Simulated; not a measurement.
**ZrO2: computed property card**

ZrO₂:
```
CELL_PARAMETERS angstrom
      5.07130     0.00000     0.00000
      0.00000    10.04427     0.00000
      0.00000     0.00000     5.24856
ATOMIC_POSITIONS crystal
  Zr 0.75255 0.38467 0.96506
  Zr 0.24745 0.61533 0.03494
  Zr 0.74745 0.61533 0.46506
  Zr 0.25255 0.38467 0.53494
  Zr 0.25255 0.11533 0.03494
  Zr 0.74745 0.88467 0.96506
  Zr 0.24745 0.88467 0.53494
  Zr 0.75255 0.11533 0.46506
  O  0.62793 0.29013 0.62496
  O  0.37207 0.70987 0.37504
  O  0.87207 0.70987 0.12496
  O  0.12793 0.29013 0.87504
  O  0.12793 0.20987 0.37504
  O  0.87207 0.79013 0.62496
  O  0.37207 0.79013 0.87504
  O  0.62793 0.20987 0.12496
  O  0.99770 0.47743 0.26122
  O  0.00230 0.52257 0.73878
  O  0.50230 0.52257 0.76122
  O  0.49770 0.47743 0.23878
  O  0.49770 0.02257 0.73878
  O  0.50230 0.97743 0.26122
  O  0.00230 0.97743 0.23878
  O  0.99770 0.02257 0.76122
```

Space group Pbca (No. 61); conventional cell a = 5.071 Å, b = 10.044 Å, c = 5.249 Å, α = 90.00°, β = 90.00°, γ = 90.00°.

Method: DFT-PBEsol with PAW potentials. Geometry: relaxed at this level of theory. Other levels are named where they apply.

**Cell and energy**

- Volume per atom: 11.14 Å³
- Density: 6.12 g/cm³
- Formation energy from the elements (no fitted shifts): -334 kJ/mol of atoms

**Electronic structure**

* **Band gap**: 3.74 eV (indirect)
* **Valence-band maximum**: on the Γ–Z line, 18 % of the way from Γ (k = 0.000, 0.000, -0.089 in fractions of the reciprocal vectors)
* **Conduction-band minimum**: off the standard path, at k = (0.380, 0.000, -0.151) in fractions of the reciprocal vectors
* **Smallest direct gap on the standard path**: 3.88 eV
* **Electron effective mass**: 0.88, 1.1, 7.0 mₑ (principal values)
* **Hole effective mass**: 1.1, 3.0, 3.2 mₑ (principal values)
* **HSE06 gap on the PBEsol cell**: 5.43 eV

**Mechanics**

* **Bulk modulus (Birch–Murnaghan fit)**: 211 GPa
* **Pressure derivative B′**: 2.8

The workflow started from a Materials Project entry (that database holds measured and hypothetical structures alike); the Crystallography Open Database copy checked does not list it. It is not the phase usual at ambient conditions (space group No. 14). Symmetry was held in the PBEsol relaxation; whether a distortion lowers the energy is not shown. No spin polarisation was allowed. The references are the lowest solids computed at this level, not always the standard phases (solids in place of the gases). Scalar-relativistic: spin–orbit coupling is off unless named, which matters more the heavier the elements.

Potentials: the earlier of the program's two PAW sets. The files were generated under PBE; for other functionals the program regenerates the frozen cores, and for LDA and PBEsol the local potential too.
